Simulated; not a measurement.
CuF2 in space group P2_1/c (No. 14; Cu on 2b, F on 4e) at seven volumes, the unnamed program at the PBE level (PAW), shape and atoms relaxed at each. One row is withheld.

```
V (Å³/atom)  P (GPa)  gap on the k-mesh (eV)
-----------  -------  ----------------------
11.351          6.33                    0.33
11.725          3.60                    0.40
12.099             ?                       ?
12.473          0.00                    0.54
12.848         -0.98                    0.60
13.222         -1.55                    0.67
13.596         -1.86                    0.72
```

Problem. Fit the shown pressures and predict the withheld one.

Solution. P = (3/2)B₀(x^(7/2) − x^(5/2))[1 + (3/4)(B′ − 4)(x − 1)] with x = (V₀/V)^(2/3). Least squares on the six rows gives V₀ = 12.481 Å³/atom, B₀ = 39.5 GPa, B′ = 12.23. At V = 12.099, x = 1.0209 and P = 1.48 GPa. The run itself gave 1.50 GPa.

Problem. Do the same for the gap.

Solution. A parabola in y = ln(V/V₀) gives E_g = 0.54 + (2.2)y + (-1)y² eV; at y = -0.0311 that is 0.47 eV. The run gave 0.47 eV.

The workflow started from a Materials Project entry (that database holds measured and hypothetical structures alike); the Crystallography Open Database files this formula in space group No. 14, but the cells were not matched. Whether it is the stable phase at ambient conditions was not checked. Symmetry was held in the PBE relaxation, as lowered by the spin order; of distortions, only those at the zone centre were tested. Spin order of the final state: antiferromagnetic, chosen from 5 collinear starts compared on coarse meshes (ties went to the first, and starts can fall back to one state), not a proven ground state. No Hubbard U is applied.

Potentials: the later of the program's two PAW sets.
